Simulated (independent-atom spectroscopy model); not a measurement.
X-ray reflectivity of Ru / InP

Calculated: specular X-ray reflectivity by Parratt recursion with Névot-Croce roughness and Henke factors; no beam divergence or background; θ is the grazing angle of incidence, not 2θ. Photon energy 8047.8 eV; layers from the top.

```
layer  density (g/cm³)  thickness (nm)  roughness of its top (nm)
   Ru            12.17            4.21                        0.7
  InP             4.81       substrate                       0.37
```

```
θ (°)  log₁₀ R
  0.1    -0.02
 0.15    -0.03
  0.2    -0.04
 0.25    -0.06
  0.3    -0.12
 0.35    -0.28
  0.4    -0.41
 0.45    -0.55
  0.5    -0.69
 0.55    -0.84
  0.6    -1.00
 0.65    -1.17
  0.7    -1.35
 0.75    -1.54
  0.8    -1.75
 0.85    -1.98
  0.9    -2.24
 0.95    -2.53
    1    -2.88
 1.05    -3.34
  1.1    -4.03
 1.15    -5.35
  1.2    -4.29
 1.25    -3.83
  1.3    -3.61
 1.35    -3.50
  1.4    -3.44
 1.45    -3.43
  1.5    -3.46
 1.55    -3.50
  1.6    -3.57
 1.65    -3.66
  1.7    -3.77
 1.75    -3.90
  1.8    -4.04
 1.85    -4.21
  1.9    -4.39
 1.95    -4.58
    2    -4.78
 2.05    -4.96
```

The reflectivity stays below one half from 0.4° on. Away from its ends the grid shows 1 minimum deeper than 0.02 in log₁₀ R, and log₁₀ R is -5.0 at 2.05°.
